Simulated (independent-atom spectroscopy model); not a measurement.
## X-ray reflectivity of Rh / AlN / Si

Simulated: specular X-ray reflectivity by Parratt recursion with Névot-Croce roughness and Henke factors; no beam divergence or background; θ is the grazing angle of incidence, not 2θ. Photon energy 17479.3 eV; layers from the top.

| layer | density (g/cm³) | thickness (nm) | roughness of its top (nm) |
| --- | --- | --- | --- |
| Rh | 12 | 9.7 | 0.28 |
| AlN | 2.78 | 30.7 | 0.24 |
| Si | 2.33 | substrate | 0.19 |

```
θ (°)  log₁₀ R
 0.06    -0.01
 0.07    -0.01
 0.08    -0.01
 0.09    -0.01
  0.1    -0.01
 0.11    -0.01
 0.12    -0.02
 0.13    -0.02
 0.14    -0.03
 0.15    -0.04
 0.16    -0.05
 0.17    -0.06
 0.18    -0.07
 0.19    -0.10
  0.2    -0.14
 0.21    -0.18
 0.22    -0.24
 0.23    -0.33
 0.24    -0.46
 0.25    -0.64
 0.26    -0.86
 0.27    -1.14
 0.28    -1.54
 0.29    -2.20
  0.3    -2.72
 0.31    -2.23
 0.32    -1.94
 0.33    -1.75
 0.34    -1.62
 0.35    -1.54
 0.36    -1.53
 0.37    -1.57
 0.38    -1.62
 0.39    -1.68
  0.4    -1.76
 0.41    -1.88
 0.42    -2.05
 0.43    -2.27
 0.44    -2.52
 0.45    -2.80
```

The reflectivity stays below one half from 0.23° on. Away from its ends the grid shows 1 minimum deeper than 0.02 in log₁₀ R, and log₁₀ R is -2.8 at 0.45°.
